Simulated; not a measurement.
BeSnP₂ as one 4-atom ordering (P3m1) on the wurtzite lattice, relaxed with r2SCAN: 5 runs, each a construction of maximally localised Wannier functions. The symmetry is P3m1 (No. 156, trigonal); conventional cell a = 3.818 Å, c = 6.366 Å, 20.09 Å³ an atom. Around Be lie 4 P at 2.25–2.27 Å; around Sn lie 4 P at 2.46–2.51 Å; around P lie 1 Be at 2.27 Å and 3 Sn at 2.51 Å; around P lie 3 Be at 2.25 Å and 1 Sn at 2.46 Å. The cell comes from a prototype generator: it can be a known phase or a hypothetical one. Spin polarisation is off.

```xyz
4
Lattice="3.8179 0.0000 0.0000 -1.9089 3.3064 0.0000 0.0000 0.0000 6.3664" Properties=species:S:1:pos:R:3 pbc="T T T"
Be    0.0000    2.2042   -0.1376
Sn    1.9089    1.1021    3.3413
P     0.0000    2.2042    2.1347
P     1.9089    1.1021    5.8029
```

Windows count from the top of the filled bands; a dash means that no such window was set (without an outer window there is no disentanglement).

| functional | SCF mesh | trial orbitals | functions | mesh | window (eV) | frozen (eV) | Ω total (Å²) | Ω invariant (Å²) | largest spread (Å²) | least projectability | interpolation miss of the model's filled bands (eV, to the nearest computed level) |
| --- | --- | --- | --- | --- | --- | --- | --- | --- | --- | --- | --- |
| PBE | 6×6×4 | P s, P p | 8 | 6×6×4 | – | – | 15.84 | 14.39 | 2.30 | 0.59 | 0.097 |
| PBE | 6×6×4 | P s, P p | 8 | 6×6×2 | – | – | 14.92 | 13.25 | 2.07 | 0.59 | 0.388 |
| PBE | 6×6×4 | P s, P p | 8 | 12×12×4 | – | – | 16.72 | 15.37 | 2.35 | 0.59 | 0.097 |
| r2SCAN | 6×6×4 | P s, P p | 8 | 6×6×4 | – | – | 15.41 | 13.99 | 2.23 | 0.61 | 0.083 |
| HSE06 | 6×6×4 | P s, P p | 8 | 6×6×4 | – | – | 15.06 | 13.70 | 2.18 | 0.61 | – |

For P s, P p with PBE the spread goes 14.92 Å² (6×6×2), 15.84 Å² (6×6×4), 16.72 Å² (12×12×4): finite differences on a coarse mesh understate it.

No spin-orbit coupling is included; it can move band edges with weight on the heavy atoms by tenths of an eV.

Cost: 5 timed runs behind this (inputs of 4 atoms) took 3.5 s to 3.5 min of wall time each (median 6.3 s), on 4 threads of Arm Neoverse V1. Launch command: `dft run input.yaml --threads 4 --pin off --max-ram 3686MiB --backend cpu --events-out ev --progress --plain --runs-dir out`. The hosts were shared with other jobs. The program was a development build.
